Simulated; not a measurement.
Question: Name crystals whose computed values (plane-wave PAW r²SCAN) fall in these windows: electron conductivity mass (mₑ) 0.28 to 0.34; HSE06 gap (eV) 1.1 to 1.5.

Answer: 

```csv
crystal,electron conductivity mass (mₑ),HSE06 gap (eV)
"RuSe2, Pa-3 (Ru on 4a, Se on 8c)",0.32,1.26
"Li3P, P6_3/mmc (Li on 2b, Li on 4f, P on 2c)",0.31,1.30
```
Others may fit too.

Standing as an ambient phase not checked: RuSe2, Pa-3 (Ru on 4a, Se on 8c); Li3P, P6_3/mmc (Li on 2b, Li on 4f, P on 2c). All cells were relaxed under the symmetry of their starts (and spin orders); stability against distortions was not tested throughout. Rows with no word on spin ran without spin polarisation. Spin–orbit coupling is left out wherever it is not named.

Potentials: the later of the program's two PAW sets.
